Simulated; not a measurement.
## SbTe$_{2}$Mo$_{2}$: settings compared

The command:

```bash
dft run input.yaml --threads 1 --pin off --max-ram 2560MiB --backend cpu --events-out ev --progress --plain --runs-dir out
```

input.yaml:

```yaml
crystal:
  lattice:
    - [7.08666178, 0.0, 0.0]
    - [0.0, 3.46462758, 0.0]
    - [-2.71197759, 0.0, 9.81699434]
  atoms:
    - { symbol: Te, position: [0.2783, 0.25, 0.9891] }
    - { symbol: Te, position: [0.7217, 0.75, 0.0109] }
    - { symbol: Mo, position: [0.6645, 0.25, 0.4802] }
    - { symbol: Mo, position: [0.3355, 0.75, 0.5198] }
    - { symbol: Sb, position: [0.9971, 0.25, 0.3378] }
    - { symbol: Sb, position: [0.0029, 0.75, 0.6622] }
    - { symbol: Te, position: [0.526, 0.25, 0.6933] }
    - { symbol: Te, position: [0.474, 0.75, 0.3067] }
    - { symbol: Mo, position: [0.8943, 0.25, 0.8857] }
    - { symbol: Mo, position: [0.1057, 0.75, 0.1143] }
  symmetry: { tolerance: 0.0003 }
kpoints:
  mp_grid: { grid: [3, 5, 2], shift: [0, 0, 0] }
magnetization:
  spin_polarized: false
scf:
  occupations: { method: cold, width: 0.2727 }
hamiltonian:
  pseudopotentials: { kind: paw }
  xc: r2scan
basis:
  ecutwfc: 500
output:
  forces: true
  stress: true
  eigenvalues: true
```

Origin of the cell: a known structure type with other elements, at an estimated volume, so it need not be a known compound.

Output of this run (shortened):

```
Pseudopotentials: kind: paw
Pseudopotential: Te, paw, valence charge 16, recommended cutoff 500 eV (meta_gga), Te.paw
Pseudopotential: Mo, paw, valence charge 14, recommended cutoff 500 eV (meta_gga), Mo.paw
Pseudopotential: Sb, paw, valence charge 15, recommended cutoff 500 eV (meta_gga), Sb.paw
Functional definition: r2SCAN
  exchange = r2scan_x(k0 = k0, k1 = k1, a1 = a1)
  correlation = r2scan_c
Crystal: 10 atoms, lattice volume = 241.033 Å³
Basis set: ecut = 500 eV, 6137 PW (Γ), exchange–correlation on 216×108×300 points (64 copies of the dense FFT grid, shifted against one another)
Bands: 90, of which v1, the nominal top of the filled ones, is band 75 counted from 1 (74 counted from 0)
Symmetry: 4 space group operations
[… 11 lines left out …]
Initial density: superposition of atomic densities (neutral atoms: chi_scale 0, normalization atom), corrected by the library's trained network
Functional: x = r2scan, c = r2scan; τ floored in thin density (d = 2e-4 eV/Å³)
SCF iter   1: F=—  HF=-60847.627369 eV  Δρ=1.10e-2  dr2=7.05e-1  dr2_τ=9.48e-2
SCF iter   2: F=—  HF=-60847.679370 eV  S|Δr|=    0.00e0  Δρ=4.72e-3  dr2=4.80e-2  dr2_τ=1.71e-2
SCF iter   3: F=—  HF=-60847.687979 eV  S|Δr|=    0.00e0  Δρ=2.64e-3  dr2=3.57e-2  dr2_τ=1.53e-3
SCF iter   4: F=—  HF=-60847.690454 eV  S|Δr|=    0.00e0  Δρ=1.06e-3  dr2=5.30e-3  dr2_τ=6.01e-4
SCF iter   5: F=—  HF=-60847.690650 eV  S|Δr|=    0.00e0  Δρ=3.60e-4  dr2=1.07e-3  dr2_τ=2.89e-5
SCF iter   6: F=—  HF=-60847.690683 eV  S|Δr|=    0.00e0  Δρ=1.16e-4  dr2=1.07e-4  dr2_τ=1.89e-6
SCF iter   7: F=—  HF=-60847.690703 eV  S|Δr|=    0.00e0  Δρ=4.35e-5  dr2=1.45e-5  dr2_τ=2.39e-7
SCF iter   8: F=—  HF=-60847.690749 eV  S|Δr|=    0.00e0  Δρ=1.31e-5  dr2=1.23e-6  dr2_τ=2.08e-8
SCF iter   9: F=—  HF=-60847.690749 eV  S|Δr|=    0.00e0  Δρ=4.81e-6  dr2=1.49e-7  dr2_τ=2.08e-9
SCF iter  10: F=-60847.690749 eV  HF=-60847.690749 eV  S|Δr|=    0.00e0  Δρ=1.62e-6  dr2=1.61e-8  dr2_τ=1.85e-10
SCF 1 converged in 10 iterations: F = -60847.690749 eV  dr2 = 1.61e-8
SCF converged after 10 iterations
Stability not checked: this state was not tested for a lower state beside it, because cold or Methfessel-Paxton smearing, or corrected tetrahedra, fill the levels in a way that the test cannot read (fill_not_monotonic; […]
Free energy (F): -60847.690749 eV
Harris-Foulkes:  -60847.690749 eV  (|F-HF|=4.45e-9)
Internal energy: -60847.688091 eV  (E = F + TS)
E sigma→0 (E₀):  -60847.689863 eV
Entropy (-TS):   -0.002658 eV (-0.266 meV/atom)
Fermi energy:    13.217620 eV
--- Per-component energies (eV) ---
  E_band       = -1800.120128
  E_kinetic    = 2896.854281
  E_local      = -12389.566984  (includes V_loc(G=0)·N_el)
  E_nonlocal   = 62.566042
  E_hartree    = 6180.829815
  E_xc         = -1427.398712
  E_vxc        = -1673.456102  (∫ρ·V_xc dr)
  E_paw        = -40824.756742  (= ΣΔE_a)
  E_vpaw       = -3166.522528  (= ΣTr[D̂ρ^β])
  E_aug_tail   = -0.000133  (compensation charges beyond the density's cutoff)
  E_vtau       = 108.341313  (kinetic-family band-sum trace: ∫τ·v_τ [+ j·A + Jᵃ·Aᵃ] dr)
  E_ewald      = -15347.482339
  E_core_change = 1.266681  (= ΣΔE_core)
  E_smearing   = -0.002658  (= −TS)
  Σ components = -60847.690749   (vs F -60847.690749, Δ=0.00e0)
--- Forces (eV/Å), atoms counted from 1 ---
[… 5 lines left out …]
  atom   6  Sb    -0.850621     0.000000    -0.395022
  atom   7  Te     0.008248     0.000000     1.091809
  atom   8  Te    -0.008248     0.000000    -1.091809
  atom   9  Mo     1.285057     0.000000    -0.308569
  atom  10  Mo    -1.285057     0.000000     0.308569
  max |Σ_I F_I| component: 0.00e0 eV/Å
--- Stress (GPa, compression-positive) ---
       -2.480688       0.000000       0.935702
        0.000000      -2.230539       0.000000
        0.935702       0.000000       0.020361
  P = ⅓ Tr σ = -1.5636 GPa (-15.636 kbar)
```

The same input was run again with these changes:

1. `hamiltonian.xc` r2scan → pbesol; `hamiltonian.pseudopotentials` { kind: paw } → { kind: paw, source: jth }
2. `total_charge` default → -1
3. `basis.xc_grid` default → 2
4. `basis.ecutwfc` 500 → "700 eV"; `scf.lower_state_search` default → "off"; `scf.eigensolver.kind` default → davidson

```tsv
run	end	SCF iterations	P (GPa)	max force component (eV/Å)	moment (μB)	ΔE(σ→0) (meV/atom)
base	converged	10	-1.56	1.285	–	0
1	input refused	0	–	–	–	–
2	converged	11	–	1.445	–	–
3	converged	10	-1.56	1.285	–	0.00
4	converged	10	-1.57	1.285	–	-1.25
```

Energies are compared only where functional, datasets, charge and starting cell are the same.

Caveats of the base run: no moments, though an odd count or open d shells may carry them; no spin-orbit coupling, though heavy elements are present; the k mesh is coarse if the cell is a metal; wide smearing.

Run 2: charged cell with a uniform background, whose pressure depends on convention.

The base run ran for 44 s on 1 thread of Arm Neoverse V1, on a shared host, peak memory 1.1 GiB, from the program's own first density.
